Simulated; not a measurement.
ZrRu (rock salt), relaxed with PBE (plane waves, PAW): a = b = c = 5.356 Å, α = β = γ = 90.00°.

- ΔH_f (eV/atom) = 0.05
- B₀ by P(V) fit (GPa) = 140

**Question.** The same phase is relaxed and computed with PBEsol in the same code. What are the cell and these values now?

**Answer.** a = b = c = 5.287 Å, α = β = γ = 90.00°.

- ΔH_f (eV/atom) = 0.10
- B₀ by P(V) fit (GPa) = 154

Typed or built starts, not in the databases checked: ZrRu, rock salt. Unstable at this level: ZrRu, rock salt with PBEsol. All cells were relaxed under the symmetry of their starts (and spin orders); stability against distortions was not tested throughout. Rows with no word on spin ran without spin polarisation. Spin–orbit coupling is left out wherever it is not named.

Potentials: the earlier of the program's two PAW sets. The files were generated under PBE; for other functionals the program regenerates the frozen cores, and for LDA and PBEsol the local potential too.

The program is a plane-wave DFT code.

Formation energies count from the lowest solids of the elements computed at the same level, not from gases.
